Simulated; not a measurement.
ZrB$_{2}$:
```cif
data_B2Zr
_chemical_formula_sum 'Zr1 B2'
_space_group_name_H-M_alt 'P6/mmm'
_space_group_IT_number 191
_space_group_name_Hall '-P 6 2'
_cell_length_a 3.15486
_cell_length_b 3.15486
_cell_length_c 3.50704
_cell_angle_alpha 90.000
_cell_angle_beta 90.000
_cell_angle_gamma 120.000
loop_
_atom_site_label
_atom_site_type_symbol
_atom_site_symmetry_multiplicity
_atom_site_Wyckoff_symbol
_atom_site_fract_x
_atom_site_fract_y
_atom_site_fract_z
_atom_site_occupancy
Zr1 Zr 1 a 0.00000 0.00000 0.00000 1
B1 B 2 d 0.33333 0.66667 0.50000 1
```

Relaxed at zero pressure with PBEsol (plane waves, PAW).

### Question
The volume is raised by 9 % and shape and atoms relax at that volume. What pressure results, and how do the axes share the change?

### Answer
-18.1 GPa; a 2.7 %, b 2.7 %, c 3.3 %; the energy rises by 55 meV/atom.

### Question
Give the new structure.

### Answer

Space group P6/mmm (No. 191); a = b = 3.2402 Å, c = 3.6240 Å, α = β = 90.00°, γ = 120.00°

```
atom  site  symmetry       x       y       z
----  ----  --------  ------  ------  ------
Zr      1a     6/mmm  0.0000  0.0000  0.0000
B       2d      -6m2  0.3333  0.6667  0.5000
```

The phase is kept; no other phase was compared at this pressure.

The cell was relaxed with PBEsol under the symmetry of its start. No spin polarisation was allowed.

Potentials: the earlier of the program's two PAW sets. The files were generated under PBE; for other functionals the program regenerates the frozen cores, and for LDA and PBEsol the local potential too.
